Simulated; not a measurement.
Simulated powder pattern, Cu Kα, λ = 1.54184 Å (kinematic, ideal powder, no thermal factors, no anomalous dispersion; the 30 strongest lines at most, above 1 %, up to 2θ = 90°):

```json
[
 {"2θ (°)": "38.93", "d (Å)": "2.314", "I/Imax (%)": "61"},
 {"2θ (°)": "45.26", "d (Å)": "2.004", "I/Imax (%)": "100"},
 {"2θ (°)": "65.93", "d (Å)": "1.417", "I/Imax (%)": "53"},
 {"2θ (°)": "79.30", "d (Å)": "1.208", "I/Imax (%)": "32"},
 {"2θ (°)": "83.59", "d (Å)": "1.157", "I/Imax (%)": "16"}
]
```

The pattern belongs to a structure relaxed with the unnamed program at the PBE level (PAW).

Task: Which of these materials gives this?
(A) LiH, rock salt
(B) Li2Se, anti-fluorite
(C) NbN, rock salt
(D) SiSn, rock salt

Result: A, LiH, rock salt

Task: Give the lattice parameters.

Result: a = 4.007 Å.

Space group Fm-3m (rock salt). The cell was relaxed with PBE under the symmetry of its start.

Potentials: the later of the program's two PAW sets.
